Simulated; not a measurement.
Input:

YGe:
Space group Cmcm (No. 63); a = 4.2974 Å, b = 10.7587 Å, c = 3.9636 Å, α = 90.00°, β = 90.00°, γ = 90.00°

```
atom  site  symmetry       x       y       z
----  ----  --------  ------  ------  ------
Y       4c       m2m  0.0000  0.1384  0.7500
Ge      4c       m2m  0.0000  0.5851  0.2500
```
(The calculation used a cell of 4 atoms; values per cell refer to that cell.)

This is the PBE-relaxed structure.

Q: All from the unnamed program at the PBE level (PAW), unless another level is named. Estimate the electronic character.

A: metallic (no gap).

Q: And the density of states at the Fermi level?

A: 0.50 states/eV per atom (mean over ±0.08 eV).

Q: Next, the formation energy from the elements (no fitted shifts)?

A: -0.91 eV/atom.

The workflow started from a Materials Project entry (that database holds measured and hypothetical structures alike); the Crystallography Open Database copy checked does not list it. Whether it is the stable phase at ambient conditions was not checked. The cell was relaxed with PBE under the symmetry of its start; whether a distortion lowers the energy is not shown. No spin polarisation was allowed. The references are the lowest solids computed at this level, not always the standard phases. Scalar-relativistic: spin–orbit coupling is off unless named, which matters more the heavier the elements.

Potentials: the later of the program's two PAW sets.
